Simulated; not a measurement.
Calculated with an electronic-structure code: NaHI2, settings compared

Run with:

```bash
dft run input.yaml --threads 1 --pin off --max-ram 2560MiB --backend cpu --events-out ev --progress --plain --runs-dir out
```

Input:

```yaml
crystal:
  lattice:
    - [1.669979, -4.284842, -0.004733]
    - [-0.060038, 2.400557, -3.853447]
    - [4.979044, 4.110462, -0.001276]
  atoms:
    - { symbol: Na, position: [0.985353, 0.996685, 0.983063] }
    - { symbol: H, position: [0.524064, 0.531619, 0.506653] }
    - { symbol: I, position: [0.423899, 0.585784, 0.238513] }
    - { symbol: I, position: [0.600157, 0.434835, 0.751929] }
kpoints:
  mp_grid: { grid: [5, 5, 3], shift: [0.0, 0.0, 0.0] }
magnetization:
  spin_polarized: true
scf:
  occupations: { method: fermi_dirac, width: 0.0325 }
hamiltonian:
  pseudopotentials: { kind: paw }
  xc: pbe
basis:
  ecutwfc: 420
total_charge: -1.0
output:
  forces: true
  stress: true
  eigenvalues: true
```

Origin of the cell: a cell with some sites substituted, so it need not be a known compound.

Output of this run (shortened):

```
SCF iter   1: F=—  HF=-16522.489874 eV  Δρ=3.25e-2  dr2=7.26e0  dr2_m=0.00e0  M=0.000 μB ∫|m|=0.000 μB
SCF iter   2: F=—  HF=-16521.071479 eV  Δρ=2.30e-2  dr2=4.03e0  dr2_m=0.00e0  M=0.000 μB ∫|m|=0.000 μB
SCF iter   3: F=—  HF=-16519.032417 eV  Δρ=6.32e-3  dr2=7.67e-2  dr2_m=3.08e-2  M=1.000 μB ∫|m|=1.000 μB  defer=2
SCF iter   4: F=—  HF=-16519.441375 eV  Δρ=5.46e-3  dr2=8.56e-2  dr2_m=2.14e-2  M=0.135 μB ∫|m|=0.206 μB  defer=38
SCF iter   5: F=—  HF=-16519.449643 eV  Δρ=2.50e-3  dr2=1.87e-2  dr2_m=3.31e-3  M=0.116 μB ∫|m|=0.149 μB
SCF iter   6: F=—  HF=-16519.472228 eV  Δρ=3.56e-4  dr2=9.22e-4  dr2_m=0.00e0  M=0.000 μB ∫|m|=0.000 μB
SCF iter   7: F=—  HF=-16519.472515 eV  Δρ=1.74e-4  dr2=1.99e-4  dr2_m=0.00e0  M=0.000 μB ∫|m|=0.000 μB
SCF iter   8: F=—  HF=-16519.472643 eV  Δρ=5.52e-5  dr2=1.45e-5  dr2_m=0.00e0  M=0.000 μB ∫|m|=0.000 μB
SCF iter   9: F=—  HF=-16519.472641 eV  Δρ=1.23e-5  dr2=1.20e-6  dr2_m=0.00e0  M=0.000 μB ∫|m|=0.000 μB
SCF iter  10: F=-16519.472641 eV  HF=-16519.472641 eV  Δρ=3.26e-6  dr2=6.83e-8  dr2_m=0.00e0  M=0.000 μB ∫|m|=0.000 μB
SCF 1 converged in 10 iterations: F = -16519.472641 eV  dr2 = 6.83e-8
SCF converged after 10 iterations
Magnetization: 0.0000 μB (22.5000 up, 22.5000 down)
Absolute magnetization: 0.0000 μB (∫|ρ↑−ρ↓|)
Spin contamination: 0.0000 ħ² per cell (⟨S²⟩ above its minimum at these occupations)
Per-site moments (μB) at R_I (Å): [(0.0, 1.182361), (0.0, 0.608291), (0.0, 0.665761), (0.0, 0.608291)]
Free energy (F): -16519.472641 eV
Harris-Foulkes:  -16519.472641 eV  (|F-HF|=7.38e-9)
Internal energy: -16519.467582 eV  (E = F + TS)
E sigma→0 (E₀):  -16519.470112 eV
Entropy (-TS):   -0.005060 eV (-1.265 meV/atom)
Fermi energy:    8.743431 eV
--- Per-component energies (eV) ---
  E_band       = -1004.651285
  E_kinetic    = 531.798069
  E_local      = -5650.001794  (includes V_loc(G=0)·N_el)
  E_nonlocal   = -61.316098
  E_hartree    = 2691.824449
  E_xc         = -315.253388
  E_vxc        = -333.622146  (∫ρ·V_xc dr)
  E_paw        = -9897.732690  (= ΣΔE_a)
  E_vpaw       = -875.158202  (= ΣTr[D̂ρ^β])
  E_aug_tail   = -0.001521  (compensation charges beyond the density's cutoff)
  E_ewald      = -3818.784609
  E_smearing   = -0.005060  (= −TS)
  E_deformation_potential = -10.814290  (in the stress; not in F)
  Σ components = -16519.472641   (vs F -16519.472641, Δ=0.00e0)
--- Forces (eV/Å), atoms counted from 1 ---
  atom   1  Na     0.250716    -0.080141    -0.242192
  atom   2  H     -2.499603    -0.764793    -1.062677
  atom   3  I     -5.742040    -1.770420    -0.961497
  atom   4  I      7.990943     2.615382     2.266383
  max |Σ_I F_I| component: 2.85e-5 eV/Å
--- Stress (GPa, compression-positive) ---
       31.865057      10.666407       5.461190
       10.666407       6.754239       2.196849
        5.461190       2.196849       4.719750
  P = ⅓ Tr σ = 14.4463 GPa (144.463 kbar)
```

The same input was run again with these changes:

1. `kpoints.mp_grid.grid` [5, 5, 3] → [2, 2, 2]; `scf.occupations.method` fermi_dirac → gaussian; `scf.occupations.width` 0.0325 → 0.15
2. `basis.ecutwfc` 420 → "200 eV"; `kpoints.mp_grid.grid` [5, 5, 3] → [6, 6, 4]
3. `crystal.symmetry` default → { detect: false }
4. `total_charge` -1.0 → 6; `scf.max_iter` default → 100

```json
{"run": "base", "end": "converged", "SCF iterations": "10", "P (GPa)": "–", "max force component (eV/Å)": "7.991", "moment (μB)": "0.00", "ΔE(σ→0) (meV/atom)": "0"}
{"run": "1", "end": "converged", "SCF iterations": "12", "P (GPa)": "–", "max force component (eV/Å)": "8.072", "moment (μB)": "0.00", "ΔE(σ→0) (meV/atom)": "-66.03"}
{"run": "2", "end": "converged", "SCF iterations": "12", "P (GPa)": "–", "max force component (eV/Å)": "7.778", "moment (μB)": "0.00", "ΔE(σ→0) (meV/atom)": "5302.75"}
{"run": "3", "end": "converged", "SCF iterations": "10", "P (GPa)": "–", "max force component (eV/Å)": "7.991", "moment (μB)": "0.00", "ΔE(σ→0) (meV/atom)": "0.00"}
{"run": "4", "end": "converged", "SCF iterations": "18", "P (GPa)": "–", "max force component (eV/Å)": "4.894", "moment (μB)": "4.00", "ΔE(σ→0) (meV/atom)": "–"}
```

Energies are compared only where functional, datasets, charge and starting cell are the same.

Not properties of the system: run 1 (too coarse or loose: `kpoints.mp_grid.grid` = [2, 2, 2]), run 2 (too coarse or loose: `basis.ecutwfc` = "200 eV"), run 4 (a charge that the system can't hold).

Caveats of the base run: charged cell with a uniform background, whose pressure depends on convention; no moments, though an odd count or open d shells may carry them; no spin-orbit coupling, though heavy elements are present; spin is on but no moment was typed; the given cell is far from equilibrium, with atoms too close or a volume far off; the k mesh is coarse if the cell is a metal.

Run 2: the cutoff lies below the datasets' advice.
Run 4: one start, so the magnetic state may not be the lowest.

The base run took 22 s on 1 thread of Arm Neoverse V1, with other jobs on the host, peak memory 0.42 GiB, from the program's own first density.
